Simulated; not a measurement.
PbO:
```cif
data_O2Pb2
_chemical_formula_sum 'Pb2 O2'
_space_group_name_H-M_alt 'P4/nmm :1'
_space_group_IT_number 129
_space_group_name_Hall 'P 4ab 2ab -1ab'
_cell_length_a 3.98419
_cell_length_b 3.98419
_cell_length_c 5.11982
_cell_angle_alpha 90.000
_cell_angle_beta 90.000
_cell_angle_gamma 90.000
loop_
_space_group_symop_operation_xyz
  'x, y, z'
  '-y+1/2, x+1/2, z'
  '-x, -y, z'
  'y+1/2, -x+1/2, z'
  'x+1/2, -y+1/2, -z'
  '-y, -x, -z'
  '-x+1/2, y+1/2, -z'
  'y, x, -z'
  '-x+1/2, -y+1/2, -z'
  'y, -x, -z'
  'x+1/2, y+1/2, -z'
  '-y, x, -z'
  '-x, y, z'
  'y+1/2, x+1/2, z'
  'x, -y, z'
  '-y+1/2, -x+1/2, z'
loop_
_atom_site_label
_atom_site_type_symbol
_atom_site_symmetry_multiplicity
_atom_site_Wyckoff_symbol
_atom_site_fract_x
_atom_site_fract_y
_atom_site_fract_z
_atom_site_occupancy
Pb1 Pb 2 c 0.50000 0.00000 0.23142 1
O1 O 2 a 0.00000 0.00000 0.00000 1
```

Relaxed with r²SCAN+D4.

Problem. Decompose the optical modes at the zone centre into irreducible representations, and say which are infrared and Raman allowed.

Solution. Point group 4/mmm: Γ_opt = A1g + A2u + B1g + 2Eg + Eu. Infrared: A2u, Eu. Raman: A1g, B1g, Eg.

Problem. Assign frequencies (DFPT, r²SCAN+D4 (plane waves, PAW); without the LO–TO term).

Solution. Eg 84, A1g 151, Eu 250, B1g 348, A2u 405, Eg 417 cm⁻¹.

Subscripts of B labels follow the axes of the standard setting.

The r²SCAN+D4 relaxation kept the symmetry of its start; of distortions, only those at the zone centre were tested. Spin–orbit coupling is left out wherever it is not named.

Potentials: the later of the program's two PAW sets.
